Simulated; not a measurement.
PrIn$_{3}$:
```xyz
4
Lattice="4.7098 0.0000 0.0000 0.0000 4.7098 0.0000 0.0000 0.0000 4.7098" Properties=species:S:1:pos:R:3 pbc="T T T"
Pr     0.0000     0.0000     0.0000
In     2.3549     0.0000     2.3549
In     0.0000     2.3549     2.3549
In     2.3549     2.3549     0.0000
```
The run started spin-polarised and ended ferromagnetic.

Relaxed with r²SCAN.

### Question
Which orbitals make up the states near the Fermi level in r²SCAN in a plane-wave PAW code?

### Answer
Within 0.5 eV of the Fermi level: Pr 4f 52 %, In 5p 23 %, Pr 5d 18 %, In 5s 6 %. Projections are on Löwdin-orthogonalised atomic valence shells; empty p or d shells of many metals are not among them.

### Question
Tabulate the density of states.

### Answer
States/eV per cell of 4 atoms, in 0.25 eV bins, energy from the Fermi level.

```
E (eV)  total  Pr 4f  In 5p  Pr 5d
------  -----  -----  -----  -----
-7.85    0.65   0.00   0.19   0.03
-7.60    0.79   0.00   0.25   0.04
-7.35    1.07   0.00   0.37   0.07
-7.10    1.07   0.00   0.38   0.11
-6.85    0.96   0.00   0.35   0.14
-6.60    0.87   0.00   0.32   0.16
-6.35    0.76   0.00   0.28   0.13
-6.10    0.73   0.00   0.27   0.11
-5.85    0.83   0.00   0.30   0.11
-5.60    1.02   0.00   0.36   0.12
-5.35    1.50   0.01   0.50   0.18
-5.10    2.36   0.02   0.61   0.39
-4.85    2.01   0.02   0.50   0.38
-4.60    1.51   0.02   0.40   0.30
-4.35    1.32   0.02   0.37   0.27
-4.10    1.12   0.02   0.31   0.24
-3.85    0.95   0.02   0.26   0.21
-3.60    0.81   0.02   0.22   0.19
-3.35    0.73   0.02   0.19   0.18
-3.10    0.75   0.02   0.22   0.19
-2.85    0.78   0.02   0.34   0.17
-2.60    1.19   0.03   0.73   0.20
-2.35    1.44   0.03   0.91   0.25
-2.10    1.29   0.03   0.82   0.25
-1.85    1.66   0.04   1.11   0.32
-1.60    2.61   0.06   1.75   0.58
-1.35    3.59   0.09   2.27   1.01
-1.10    3.46   0.17   1.89   1.21
-0.85    3.22   0.67   1.37   1.01
-0.60    7.60   5.58   1.05   0.81
-0.35    2.76   1.34   0.69   0.59
-0.10    3.16   1.62   0.75   0.58
0.15     3.58   1.77   0.85   0.66
0.40     1.90   0.57   0.61   0.43
0.65     1.63   0.36   0.60   0.40
0.90     3.14   1.01   1.03   0.58
1.15     6.17   4.44   0.83   0.53
1.40     4.10   2.64   0.71   0.46
1.65     3.65   1.94   0.83   0.59
1.90     5.67   3.99   0.77   0.55
2.15     7.00   5.16   0.84   0.65
```

Space group Pm-3m (Cu3Au type). The first step of the workflow began from a Materials Project structure, measured or hypothetical; the Crystallography Open Database files this formula in space group No. 221, but the cells were not matched. Whether it is the stable phase at ambient conditions was not checked. The cell keeps a stress of up to 0.2 GPa, unequal along the axes: the electronic state reached has lower symmetry than the cubic lattice. The cell was relaxed with r²SCAN under the symmetry of its start; whether a distortion lowers the energy is not shown. Spin order of the final state: ferromagnetic, the only order run, not a proven ground state. The cell computed holds one magnetic atom, so no antiferromagnetic order was within reach. The 4f shell is in the valence, and the state reached may lie above the lowest one. Other orbital occupations within this spin state were not tried. No Hubbard U is applied: semilocal functionals such as r²SCAN then tend to put localised 4f states too close to the Fermi level, so the large 4f share there is a trait of this level of theory and not a finding about the real compound. Spin–orbit coupling is left out wherever it is not named.

Potentials: the later of the program's two PAW sets.
